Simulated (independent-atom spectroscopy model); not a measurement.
# X-ray reflectivity of CaF₂ / LiF / CeO₂ / SrTiO₃

Model calculation of the specular X-ray reflectivity by Parratt recursion with Névot-Croce roughness and Henke factors; no beam divergence or background; θ is the grazing angle of incidence, not 2θ. Photon energy 8047.8 eV; layers from the top.

| layer | density (g/cm³) | thickness (nm) | roughness of its top (nm) |
| --- | --- | --- | --- |
| CaF₂ | 2.86 | 26.3 | 0.22 |
| LiF | 2.56 | 1.96 | 0.65 |
| CeO₂ | 6.84 | 2.57 | 0.18 |
| SrTiO₃ | 5.12 | substrate | 0.76 |

(θ (°), log₁₀ R): (0.080, -0.01), (0.110, -0.02), (0.140, -0.02), (0.170, -0.03), (0.200, -0.05), (0.230, -0.08), (0.260, -0.37), (0.290, -0.33), (0.320, -0.71), (0.350, -2.45), (0.380, -1.31), (0.410, -1.29), (0.440, -1.77), (0.470, -3.72), (0.500, -2.04), (0.530, -1.77), (0.560, -1.96), (0.590, -2.70), (0.620, -3.02), (0.650, -2.27), (0.680, -2.16), (0.710, -2.43), (0.740, -3.29), (0.770, -3.06), (0.800, -2.54), (0.830, -2.49), (0.860, -2.81), (0.890, -3.68), (0.920, -3.28), (0.950, -2.82), (0.980, -2.80), (1.010, -3.13), (1.040, -4.01), (1.070, -3.57), (1.100, -3.12), (1.130, -3.09), (1.160, -3.41), (1.190, -4.33), (1.220, -3.93), (1.250, -3.43)

The reflectivity stays below one half from 0.26° on. Away from its ends the grid shows 8 minima deeper than 0.02 in log₁₀ R, and log₁₀ R is -3.4 at 1.25°.
